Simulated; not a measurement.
Data:

InAs:
```xyz
2
Lattice="0.0000 3.0538 3.0538 3.0538 0.0000 3.0538 3.0538 3.0538 0.0000" Properties=species:S:1:pos:R:3 pbc="T T T"
In     0.0000     0.0000     0.0000
As     1.5269     1.5269     1.5269
```

This is the r²SCAN-relaxed structure.

### Question
All from DFT-r²SCAN with PAW potentials, unless another level is named. Give the Bader charges.

### Answer
In +0.84, As -0.84 e.

Space group F-43m (zinc blende). The r²SCAN relaxation kept the symmetry of its start.

Potentials: the earlier of the program's two PAW sets. The files were generated under PBE; for other functionals the program regenerates the frozen cores, and for LDA and PBEsol the local potential too.
